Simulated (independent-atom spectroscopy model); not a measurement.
Calculated thin-foil intensities (RBEB ionisation, xraylib yields and rates) for an ideal detector. Only a fixed set of main lines is modelled (Kα, Kβ; from Sc Lℓ, Lη, Lα, Lβ1-4,6,15, Lγ1-3; from Gd Mα and Mβ, which are rough), and Siegbahn partners within 80 eV are merged at their weighted mean. Lines under 0.5 % are left out. Conditions: 60 keV beam, spectrum up to 20 keV.

Task: Every element of the compound shows at least one peak. Which elements are present, and in what ratio?

```
energy (keV)  relative intensity
       1.293                0.99
       1.481                23.0
       1.526                 9.9
       1.598                 1.3
       2.195               100.0
       2.281                53.1
       3.335                 1.4
       3.485                0.68
       3.768                36.2
       3.936                17.9
       4.029                16.2
       4.101                 6.6
       4.221                 8.0
       4.292                 3.2
       4.302                 4.8
       4.508                 2.5
       4.572                 2.2
       4.803                 1.1
       4.829                 1.4
       5.065                0.70
       8.722                 2.3
       9.899                 4.7
       9.989                41.0
      11.481                0.57
      11.561                 1.9
      11.824                15.3
      11.908                10.7
      11.923                 8.6
      11.992                 2.2
      13.290                 1.6
      13.830                 3.1
      14.262                0.61
```

In this model the signal per atom, relative to the largest, is 0.689 for the peak at 1.481, 1.00 for the peak at 2.195, 0.543 for the peak at 3.768, 0.537 for the peak at 3.936.

Result: Hg₃Te₂IBr. Assignments: 1.293 Br Lℓ, 1.481 Br Lα1,2, 1.526 Br Lβ1, 1.598 Br Lβ3,4, 2.195 Hg Mα1,2, 2.281 Hg Mβ, 3.335 Te Lℓ, 3.485 I Lℓ, 3.768 Te Lα1,2, 3.936 I Lα1,2, 4.029 Te Lβ1, 4.101 Te Lβ3,4, 4.221 I Lβ1, 4.292 I Lβ3,4, 4.302 Te Lβ2,15, 4.508 I Lβ2,15, 4.572 Te Lγ1, 4.803 I Lγ1, 4.829 Te Lγ2,3, 5.065 I Lγ2,3, 8.722 Hg Lℓ, 9.899 Hg Lα2, 9.989 Hg Lα1, 11.481 Hg Lβ6, 11.561 Hg Lβ4, 11.824 Hg Lβ1, 11.908 Br Kα1,2, 11.923 Hg Lβ2,15, 11.992 Hg Lβ3, 13.290 Br Kβ1,3, 13.830 Hg Lγ1, 14.262 Hg Lγ3. Intensity over signal per atom gives Br 23.0/0.689 ≈ 33, Hg 100.0/1.00 ≈ 100, Te 36.2/0.543 ≈ 67, I 17.9/0.537 ≈ 33, in the ratio 1 : 3 : 2 : 1.
